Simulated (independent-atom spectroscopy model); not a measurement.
Angle-resolved photoemission from 0.89 nm In₂O₃ on Al₂O₃

Calculated: angle-resolved photoelectron peak ratio of a uniform film on a substrate, with effective attenuation lengths from TPP-2M inelastic mean free paths (nominal band gaps) corrected for elastic scattering by the single-scattering albedo, Dirac-Hartree-Slater cross sections, magic-angle geometry in the dipole approximation. Angles are from the surface normal. Film In₂O₃ (6.95 g/cm³) on Al₂O₃ (3.95 g/cm³), photon energy 5414.7 eV, peaks In 2p3/2 (film) and Al 1s (substrate).

Attenuation lengths: 2.32 nm for the film peak in the film, 4.78 nm for the substrate peak in the film and 6.94 nm in the substrate.

The ratio is R = R∞·[1 − exp(−d/(L_f cos θ))]/exp(−d/(L_s cos θ)), with L_f and L_s the first two lengths and R∞ = 1.742 the ratio of the bulk signals, which holds the third.

```csv
emission angle (°),film/substrate ratio
0,0.669
10,0.679
20,0.712
30,0.773
40,0.876
45,0.950
50,1.05
55,1.18
```
